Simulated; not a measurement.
How much do the gradients of MoS2 with hydrogen replacing S depend on the method?

Cell: a supercell of MoS2 (space group P6_3/mmc) built from a structure deposited in the COD, with the ions relaxed around the defect (PBE).

```cif
data_structure
_symmetry_space_group_name_H-M 'P 1'
_symmetry_Int_Tables_number 1
_cell_length_a 9.5070
_cell_length_b 9.5070
_cell_length_c 12.3240
_cell_angle_alpha 90.000
_cell_angle_beta 90.000
_cell_angle_gamma 120.000
_cell_volume 964.65
loop_
_atom_site_label
_atom_site_type_symbol
_atom_site_fract_x
_atom_site_fract_y
_atom_site_fract_z
_atom_site_occupancy
Mo1 Mo 0.11111 0.22222 0.24959 1
Mo2 Mo 0.11109 0.55548 0.25004 1
Mo3 Mo 0.11109 0.88895 0.25004 1
Mo4 Mo 0.44439 0.22224 0.25004 1
Mo5 Mo 0.44439 0.55548 0.25004 1
Mo6 Mo 0.44444 0.88889 0.25032 1
Mo7 Mo 0.77785 0.22224 0.25004 1
Mo8 Mo 0.77778 0.55556 0.25014 1
Mo9 Mo 0.77785 0.88895 0.25004 1
Mo10 Mo 0.22035 0.11298 0.74964 1
Mo11 Mo 0.22035 0.44070 0.74964 1
Mo12 Mo 0.22235 0.77784 0.74578 1
Mo13 Mo 0.55549 0.11098 0.74578 1
Mo14 Mo 0.55229 0.44281 0.74884 1
Mo15 Mo 0.55549 0.77784 0.74578 1
Mo16 Mo 0.89263 0.11298 0.74964 1
Mo17 Mo 0.89052 0.44281 0.74884 1
Mo18 Mo 0.89052 0.78105 0.74884 1
H19 H 0.11111 0.22222 0.67040 1
S20 S 0.11058 0.55024 0.62164 1
S21 S 0.11058 0.89367 0.62164 1
S22 S 0.43966 0.22275 0.62164 1
S23 S 0.43966 0.55024 0.62164 1
S24 S 0.44444 0.88889 0.61889 1
S25 S 0.78309 0.22275 0.62164 1
S26 S 0.77778 0.55556 0.62318 1
S27 S 0.78309 0.89367 0.62164 1
S28 S 0.22234 0.11099 0.12320 1
S29 S 0.22234 0.44468 0.12320 1
S30 S 0.22236 0.77785 0.12346 1
S31 S 0.55548 0.11097 0.12346 1
S32 S 0.55567 0.44450 0.12334 1
S33 S 0.55548 0.77785 0.12346 1
S34 S 0.88865 0.11099 0.12320 1
S35 S 0.88883 0.44450 0.12334 1
S36 S 0.88883 0.77766 0.12334 1
S37 S 0.11111 0.22222 0.87806 1
S38 S 0.11424 0.55659 0.87500 1
S39 S 0.11424 0.89099 0.87500 1
S40 S 0.44235 0.21909 0.87500 1
S41 S 0.44235 0.55659 0.87500 1
S42 S 0.44444 0.88889 0.87246 1
S43 S 0.77674 0.21909 0.87500 1
S44 S 0.77778 0.55556 0.87437 1
S45 S 0.77674 0.89099 0.87500 1
S46 S 0.22196 0.11137 0.37652 1
S47 S 0.22196 0.44393 0.37652 1
S48 S 0.22200 0.77767 0.37673 1
S49 S 0.55567 0.11133 0.37673 1
S50 S 0.55538 0.44436 0.37665 1
S51 S 0.55567 0.77767 0.37673 1
S52 S 0.88941 0.11137 0.37652 1
S53 S 0.88898 0.44436 0.37665 1
S54 S 0.88898 0.77796 0.37665 1
```

Sites (sets of like atoms) are named by element and the number of their first atom in this list.

First run. The numbers come from a DFT calculation (PBE, plane waves and PAW, scalar-relativistic, 420 eV cutoff, Γ-centred 3×3×2 k-points, Fermi–Dirac smearing 0.01 eV, cell charge +1).

```csv
site,atom,V_zz (10²¹ V/m²),η
Mo1,1,-7.52,0.00
Mo2,2,-7.46,0.00
Mo6,6,-7.42,0.00
Mo8,8,-7.43,0.00
Mo10,10,-10.00,0.63
Mo12,12,-7.17,0.25
Mo14,14,-8.55,0.05
H,19,-0.24,0.00
S20,20,-4.43,0.25
S24,24,-5.11,0.00
S38,38,-6.25,0.40
S42,42,-5.62,0.00
S44,44,-5.43,0.00
S46,46,-5.29,0.01
```

Second run. The same atoms and settings, except that the functional is r2SCAN and the cutoff is 500 eV.

**Question.** What does the second run give?

**Answer.** 

| site | atom | V_zz | η | change of V_zz |
| --- | --- | --- | --- | --- |
| Mo1 | 1 | -7.67 | 0.00 | -0.15 |
| Mo2 | 2 | -7.59 | 0.00 | -0.13 |
| Mo6 | 6 | -7.55 | 0.00 | -0.13 |
| Mo8 | 8 | -7.56 | 0.00 | -0.13 |
| Mo10 | 10 | -10.29 | 0.60 | -0.29 |
| Mo12 | 12 | -7.30 | 0.26 | -0.13 |
| Mo14 | 14 | -8.64 | 0.07 | -0.09 |
| H | 19 | -0.27 | 0.00 | -0.03 |
| S20 | 20 | -4.61 | 0.19 | -0.18 |
| S24 | 24 | -5.28 | 0.00 | -0.17 |
| S38 | 38 | -6.37 | 0.41 | -0.12 |
| S42 | 42 | -5.74 | 0.00 | -0.12 |
| S44 | 44 | -5.56 | 0.00 | -0.13 |
| S46 | 46 | -5.36 | 0.01 | -0.07 |

The largest change of V_zz is on Mo10, from -10.00 to -10.29. In per cent, |V_zz| changes by +1 to +3 on Mo, +1 to +4 on S (all sites that start above 2). The table leaves out 7 of the 21 sites, with |V_zz| up to 6.01; their tensors move by 0.12 at most along any direction. The statements above cover all sites.

The run isn't spin-polarised, and a state with spin may lie lower. The defect repeats with the cell of 54 atoms, so it feels its images: sites between two images don't show the values beside a lone defect, and zeros or small values of η there can come from the images' arrangement. Mo and S carry a gradient in the pure host already, so the values there aren't the defect's effect alone. The relaxation keeps the site symmetry 3m of the start, so the impurity can move only along its axis; a distortion that would localise the partly filled state isn't explored. A uniform background compensates the cell's charge. The defect cell has no gap above 0.1 eV on its mesh, so the values can hang on the smearing and the k-mesh. Without spin–orbit coupling (the program notes it for Mo) the gradients can shift by some per cent, and by up to a factor of two, as the program warns.

Timing: of two timed runs behind this (inputs of 54 atoms), the shorter took 86 s of wall time and the longer 2.7 min, on 4 threads of Intel Xeon 6975P-C (Granite Rapids). Launch command: `dft run input.yaml --threads 4 --pin off --max-ram 8192MiB --backend cpu --events-out ev --progress --plain --runs-dir out`. The machines were shared, so the times are rough. The program was a development build.
